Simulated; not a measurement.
**Question.** Formation energy from PBE minus that from PBE+D3(BJ) (eV/atom), each on its own relaxed cell (plane waves, PAW; no spin–orbit coupling, no Hubbard U), over 26 phases of the class «sulfides, selenides and tellurides»: what sign and size do you expect?

**Answer.** Mean 0.01 eV/atom, median 0.01 eV/atom, mean absolute 0.02 eV/atom; eight in ten lie between -0.01 and 0.04 eV/atom, and 58 % are above zero.

Some cases that may be named, with their rank among the 26 from the lowest: SiSe2, Ibam (Se on 8j, Si on 4a) -0.07 eV/atom (rank 1); CdTe, rock salt -0.01 eV/atom (rank 3); SnSe2, CdI2 type 0.01 eV/atom (rank 14); Bi2Se3, R-3m (Bi on 6c, Se on 3a, Se on 6c) 0.01 eV/atom (rank 15); WS2, P6_3/mmc (W on 2c, S on 4f) 0.04 eV/atom (rank 24); SnS2, CdI2 type 0.06 eV/atom (rank 25).

The phases are those computed here (of each formula those with measured values and the lowest at some level), not a balanced benchmark, and neither functional is the truth. Pairs that end in unlike spin orders or unlike minima (c/a over 6 % apart, 30 % for weakly bound crystals), magnets with 4f shells, solids of gases and phases set aside for tests are left out.

Several of the phases are weakly bound layers, chains or molecules, and some of these relaxed far from the usual cell with PBE.

Not the usual ambient phase: CdTe, rock salt. Relaxed far from the usual cell of the phase: SiSe2, Ibam (Se on 8j, Si on 4a) with PBE; SnSe2, CdI2 type with PBE; WS2, P6_3/mmc (W on 2c, S on 4f) with PBE; SnS2, CdI2 type with PBE. Weakly bound layers, chains or molecules computed without a dispersion correction, so cells and soft constants are ill determined: SiSe2, Ibam (Se on 8j, Si on 4a) with PBE; SnSe2, CdI2 type with PBE; Bi2Se3, R-3m (Bi on 6c, Se on 3a, Se on 6c) with PBE; WS2, P6_3/mmc (W on 2c, S on 4f) with PBE; SnS2, CdI2 type with PBE. All cells were relaxed under the symmetry of their starts (and spin orders); stability against distortions was not tested throughout. Named crystals with no word on spin ran without spin polarisation. Spin–orbit coupling is left out wherever it is not named.

Potentials: the later of the program's two PAW sets.

The program is a plane-wave DFT code.

Formation energies count from the lowest solids of the elements computed at the same level, not from gases.
